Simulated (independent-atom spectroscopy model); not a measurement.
# X-ray reflectivity of Pt / AlN / Al₂O₃

Model calculation of the specular X-ray reflectivity by Parratt recursion with Névot-Croce roughness and Henke factors; no beam divergence or background; θ is the grazing angle of incidence, not 2θ. Photon energy 6930.3 eV; layers from the top.

| layer | density (g/cm³) | thickness (nm) | roughness of its top (nm) |
| --- | --- | --- | --- |
| Pt | 21.19 | 3.27 | 0.55 |
| AlN | 3.22 | 5.64 | 0.87 |
| Al₂O₃ | 3.95 | substrate | 0.23 |

| θ (°) | log₁₀ R |
| --- | --- |
| 0.1 | -0.02 |
| 0.15 | -0.03 |
| 0.2 | -0.04 |
| 0.25 | -0.06 |
| 0.3 | -0.08 |
| 0.35 | -0.18 |
| 0.4 | -0.25 |
| 0.45 | -0.31 |
| 0.5 | -0.37 |
| 0.55 | -0.44 |
| 0.6 | -0.51 |
| 0.65 | -0.59 |
| 0.7 | -0.69 |
| 0.75 | -0.79 |
| 0.8 | -0.91 |
| 0.85 | -1.03 |
| 0.9 | -1.15 |
| 0.95 | -1.28 |
| 1 | -1.41 |
| 1.05 | -1.54 |
| 1.1 | -1.67 |
| 1.15 | -1.81 |
| 1.2 | -1.95 |
| 1.25 | -2.11 |
| 1.3 | -2.28 |
| 1.35 | -2.46 |
| 1.4 | -2.66 |
| 1.45 | -2.88 |
| 1.5 | -3.09 |
| 1.55 | -3.27 |
| 1.6 | -3.41 |
| 1.65 | -3.48 |
| 1.7 | -3.52 |
| 1.75 | -3.56 |
| 1.8 | -3.61 |
| 1.85 | -3.67 |
| 1.9 | -3.74 |
| 1.95 | -3.82 |
| 2 | -3.89 |
| 2.05 | -3.94 |
| 2.1 | -3.97 |
| 2.15 | -4.00 |
| 2.2 | -4.02 |
| 2.25 | -4.06 |
| 2.3 | -4.11 |
| 2.35 | -4.18 |
| 2.4 | -4.28 |
| 2.45 | -4.41 |
| 2.5 | -4.55 |
| 2.55 | -4.71 |
| 2.6 | -4.85 |
| 2.65 | -4.96 |
| 2.7 | -5.02 |
| 2.75 | -5.05 |
| 2.8 | -5.07 |
| 2.85 | -5.10 |
| 2.9 | -5.17 |
| 2.95 | -5.26 |
| 3 | -5.40 |
| 3.05 | -5.58 |

The reflectivity stays below one half from 0.45° on. Away from its ends the grid shows no minima deeper than 0.02 in log₁₀ R, and log₁₀ R is -5.6 at 3.05°.
